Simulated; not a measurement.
AgI:
```
AgI
1.0
    4.65026     0.00000     0.00000
   -2.32513     4.02724     0.00000
    0.00000     0.00000     7.59545
Ag I
2 2
Direct
  0.33333   0.66667   0.00238
  0.66667   0.33333   0.50238
  0.33333   0.66667   0.37752
  0.66667   0.33333   0.87752
```

Tensor components refer to the Cartesian frame of this cell.

Give the high-frequency dielectric tensor and the Born effective charge tensors of the independent atoms from DFPT, plane-wave PAW r²SCAN.


ε∞:
```
4.57  0.00  0.00
0.00  4.57  0.00
0.00  0.00  4.63
```
Z* of atom 1 (Ag), rows: field, columns: displacement, in e:
```
1.20  0.00  0.00
0.00  1.20  0.00
0.00  0.00  1.23
```
Z* of atom 3 (I), rows: field, columns: displacement, in e:
```
-1.20   0.00   0.00
 0.00  -1.20   0.00
 0.00   0.00  -1.23
```

Static charges for comparison (Bader): Ag1 +0.35, I3 -0.35 e. Born charges measure polarisation by displacement and can exceed these by far.

Space group P6_3mc (wurtzite). Symmetry was held in the r²SCAN relaxation. The run is not spin-polarised. Scalar-relativistic: spin–orbit coupling is off unless named, which matters more the heavier the elements.

Potentials: the earlier of the program's two PAW sets.
